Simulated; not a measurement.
Cd2TeS, ordered on the zincblende lattice (P-4m2) with 4 atoms a cell, relaxed with r2SCAN in a plane-wave code. Space group P-4m2 (No. 115), tetragonal; a = 4.408 Å, c = 6.182 Å in the conventional setting, 30.03 Å³ an atom. S is surrounded by 4 Cd at 2.59 Å; Cd is surrounded by 2 S at 2.59 Å and 2 Te at 2.80 Å; Te is surrounded by 4 Cd at 2.80 Å.

The axes x, y and z are those of this cell:
```
CELL_PARAMETERS angstrom
4.40802 0.00000 0.00000
0.00000 4.40802 0.00000
0.00000 0.00000 6.18223
ATOMIC_POSITIONS crystal
S 0.00000 0.00000 0.00000
Cd 0.00000 0.50000 0.78002
Te 0.50000 0.50000 0.50000
Cd 0.50000 0.00000 0.21998
```

Unstrained: With PBE the gap is 0.499 eV and direct, at Γ. r2SCAN gives a direct gap of 0.929 eV at Γ. With HSE06 the gap is 1.350 eV and direct, at Γ. Meshes: PBE 6×6×4, r2SCAN 6×6×4, HSE06 4×4×4. Strains are changes of length per length, and xy shears are angles. After each strain the atoms were relaxed again with r2SCAN within the symmetry that the strain leaves, so tilts or polar shifts that break it weren't tested; points keep the names that they have in the unstrained zone. Note: simulated data, non-magnetic, for a generated structure that need not be the stable one.

Question: Estimate what xy shear, engineering strain (angle) +2.93 % does to the gap.

Answer: PBE: the gap goes from 0.499 to 0.460 eV (-0.039 eV); with r2SCAN the top three valence levels at Γ, grouped 2+1 from the top over 237 meV, become 1+1+1 over 274 meV. r2SCAN: the gap goes from 0.929 to 0.889 eV (-0.040 eV). HSE06: the gap goes from 1.350 to 1.310 eV (-0.040 eV). The r2SCAN energy rises by 0.7 meV an atom.

Question: Estimate what uniaxial -5.08 % along z, other directions held does to the gap.

Answer: PBE: the gap goes from 0.499 to 0.653 eV (+0.154 eV); with r2SCAN the top three valence levels at Γ, grouped 2+1 from the top over 237 meV, become 2+1 over 73 meV. r2SCAN: the gap goes from 0.929 to 1.092 eV (+0.163 eV). HSE06: the gap goes from 1.350 to 1.516 eV (+0.166 eV). The r2SCAN energy rises by 14.4 meV an atom.

No spin-orbit coupling is included; it can move band edges with weight on the heavy atoms by tenths of an eV.

The meshes of the hybrids are coarse, so their gaps aren't converged to the digits shown.

The splittings at Γ are without spin-orbit coupling, which regroups them where it is of like size or larger.

Wall times with 4 atoms in the input: PBE single point (2 runs), 3.5 to 5 s each on 4 threads; r2SCAN single point (3 runs), 9.1 to 31 s each on 2 to 4 threads; PBE band structure, 26 s on 2 threads; PBE relaxation, 49 s on 2 threads; HSE06 single point (3 runs), 64 s to 3.8 min each on 2 to 4 threads; r2SCAN relaxation, 1.8 min on 2 threads. They ran on Arm Neoverse V1 (where recorded). The times give a sense of scale, and aren't a controlled comparison. Some hosts were shared, so the times are rough. The program was a development build.
